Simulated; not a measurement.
Nb$_{2}$O$_{5}$:
```yaml
crystal:
  lattice:
    - [6.39724, 2.44653, 0.00000]
    - [-6.39724, 2.44653, 0.00000]
    - [-1.40195, 0.00000, 5.39929]
  atoms:
    - { symbol: Nb, position: [0.10198, 0.38256, 0.24902] }
    - { symbol: Nb, position: [0.89802, 0.61744, 0.75098] }
    - { symbol: Nb, position: [0.38256, 0.10198, 0.25098] }
    - { symbol: Nb, position: [0.61744, 0.89802, 0.74902] }
    - { symbol: O, position: [0.13548, 0.72454, 0.12800] }
    - { symbol: O, position: [0.86452, 0.27546, 0.87200] }
    - { symbol: O, position: [0.72454, 0.13548, 0.37200] }
    - { symbol: O, position: [0.27546, 0.86452, 0.62800] }
    - { symbol: O, position: [0.89428, 0.89428, 0.75000] }
    - { symbol: O, position: [0.10572, 0.10572, 0.25000] }
    - { symbol: O, position: [0.55518, 0.33542, 0.97330] }
    - { symbol: O, position: [0.44482, 0.66458, 0.02670] }
    - { symbol: O, position: [0.33542, 0.55518, 0.52670] }
    - { symbol: O, position: [0.66458, 0.44482, 0.47330] }
```

Relaxed with r²SCAN. Special points in fractions of this cell's reciprocal vectors: Γ (0.000, 0.000, 0.000); C (0.289, 0.289, 0.000); C2 (-0.289, 0.711, 0.000); Y2 (-0.500, 0.500, 0.000); M2 (-0.500, 0.500, 0.500); D (-0.267, 0.733, 0.500); D2 (0.267, 0.267, 0.500); A (0.000, 0.000, 0.500); L2 (0.000, 0.500, 0.500); V2 (0.000, 0.500, 0.000).

### Question
List the band energies nearest the valence-band maximum at these points for DFT-r²SCAN with PAW potentials.

### Answer
In eV from the valence-band maximum; about four levels below and three above (degenerate sets whole), none deeper than 8.9 eV; points with the same levels are listed once.

```tsv
k	below	above
Γ	-0.72 -0.59 -0.43 0.00	3.66 3.66 4.10
C	-0.59 -0.55 -0.53 -0.28	3.22 3.54 3.92
Y2	-0.51 -0.42 -0.24 -0.07	3.21 3.36 3.63
M2	-0.46 -0.46 -0.28 -0.28	3.18 3.18 4.31 4.31
D	-0.92 -0.92 -0.47 -0.47	3.56 3.56 4.17 4.17
A	-0.57 -0.57 -0.28 -0.28	3.81 3.81 4.11 4.11
L2	-0.93 -0.69 -0.51 -0.50	3.61 3.73 3.85
V2	-0.56 -0.47 -0.40 -0.31	3.20 3.72 3.73
```

Space group C2/c. The workflow started from a Materials Project entry (that database holds measured and hypothetical structures alike); the Crystallography Open Database files this formula in space group No. 15, but the cells were not matched. Whether it is the stable phase at ambient conditions was not checked. Symmetry was held in the r²SCAN relaxation; its stability against distortions is not shown here. No spin polarisation was allowed. Scalar-relativistic: spin–orbit coupling is off unless named, which matters more the heavier the elements.

Potentials: the later of the program's two PAW sets.
